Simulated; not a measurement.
Given:

YbPd:
```
YbPd
1.0
    3.46375     0.00000     0.00000
    0.00000     3.46375     0.00000
    0.00000     0.00000     3.46375
Pd Yb
1 1
Direct
  0.00000   0.00000   0.00000
  0.50000   0.50000   0.50000
```
The run is spin-polarised, in the one order tried: ferromagnetic.

This is the r²SCAN-relaxed structure.

Problem. All from plane-wave PAW r²SCAN, unless another level is named. Predict the Bader charges.

Solution. Pd -1.35, Yb +1.35 e.

Space group Pm-3m (CsCl type). The workflow started from an entry of the Crystallography Open Database (COD). Whether it is the stable phase at ambient conditions was not checked. Symmetry was held in the r²SCAN relaxation; its stability against distortions is not shown here. Spin order of the final state: ferromagnetic, the only order run, not a proven ground state. Caveat: open 4f shells can settle in a state that is not the lowest. Other orbital occupations within this spin state were not tried. No Hubbard U is applied. Spin–orbit coupling is left out wherever it is not named.

Potentials: the later of the program's two PAW sets.
